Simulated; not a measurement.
# PaSb (zincblende structure)

Method: PBEsol, scalar-relativistic; collinear spin; PAW, 420 eV, Γ-centred 8×8×8 mesh, 0.05 eV Gaussian smearing. The datasets are the program's generated set soft_2.

```
Pa Sb
1.0
     0.00000    3.45236    3.45236
     3.45236    0.00000    3.45236
     3.45236    3.45236    0.00000
Pa Sb
1 1
Direct
  0.00000 0.00000 0.00000
  0.25000 0.25000 0.25000
```

This is a trial structure: such lanthanide and actinide compounds mostly take the rock-salt structure.

Magnetic state: ferromagnetic, site spin moments Pa 1.33 μB.

The cell is relaxed to zero pressure at this level.

The cell has space group F-43m (read at 0.01 Å). In it the stress is 0.00, 0.00, 0.00, 0.00, 0.00, 0.00 GPa and the largest force component 0.000 eV/Å. Each change below starts from this cell, without further relaxation. Stress is in GPa, positive in compression, in the order xx, yy, zz, yz, xz, xy; energies are counted from the cell above and are free energies with the smearing's entropy, which match forces and stress in a metal.

**Question.** What happens when atom 2 (Sb) is moved by 0.08 Å along x?

**Answer.** The energy changes by 20.8 meV per cell, and the force on it along the shift is -0.519 eV/Å (−F/u = 6.49 eV/Å²). Stress: -0.02, 0.13, 0.13, -1.92, 0.00, 0.00.
| atom | Fx (eV/Å) | Fy | Fz |
| --- | --- | --- | --- |
| Pa1 | 0.519 | 0.000 | 0.000 |
| Sb2 | -0.519 | 0.000 | 0.000 |
In a harmonic crystal the energy would rise by −½F·u = ½ × 6.49 × 0.08² eV = 20.8 meV, which matches.

**Question.** What stress follows from an engineering strain of -2 % in zz, atoms carried along?

**Answer.** 1.01, 1.01, 0.84, 0.00, 0.00, 0.00 GPa; the energy changes by 4.3 meV per cell.
The stress across the strain changes more than along it (C12 over C11 with clamped atoms), which a stable cubic crystal can't show: the cell is unstable or the mesh too coarse.
The change of the stress over the strain gives a clamped-atom stiffness of about 42 GPa for this component, a secant value that lies under the elastic constant in tension and over it in compression, by several per cent for each per cent of strain.
In a harmonic crystal the energy would rise by V(½Cε² − σ₀ε), with σ₀ the stress of the unstrained cell, = 4.3 meV, which matches.

No spin–orbit coupling, a notable omission for heavy elements. The run wasn't fully tested for a lower electronic state. Site moments are of spin, integrated over atomic spheres. Only parallel moments were tried, so the real magnetic order may be another.

Run times: 3 timed runs behind this (inputs of 2 atoms) needed 12 to 14 s of wall time each, on 4 threads (processor not recorded). The program was a development build.
